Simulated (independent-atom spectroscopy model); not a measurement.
Electron backscattering and penetration of Bi₃P₂O₁₀

Material: Bi₃P₂O₁₀, density 6.918 g/cm³ (from a DFT-relaxed cell). Monte Carlo simulation with 6000 electron tracks, free-atom Dirac elastic cross sections and the Joy-Luo stopping power; no straggling, secondaries or channelling.

Beam tilt 45° from the normal.

```tsv
beam (keV)	backscatter coefficient	mean exit energy / beam energy	depth holding 99 % of tracks (nm)	median deposition depth (nm)	radius holding 90 % of exits (nm)
5	0.44	0.74	160	41	87
7	0.47	0.75	250	68	140
50	0.52	0.79	5700	1600	3300
```

Run: 1.4 s of CPU time on 1 thread of Intel(R) Xeon(R) Processor @ 2.60GHz (shared host), peak memory 0.87 GiB.
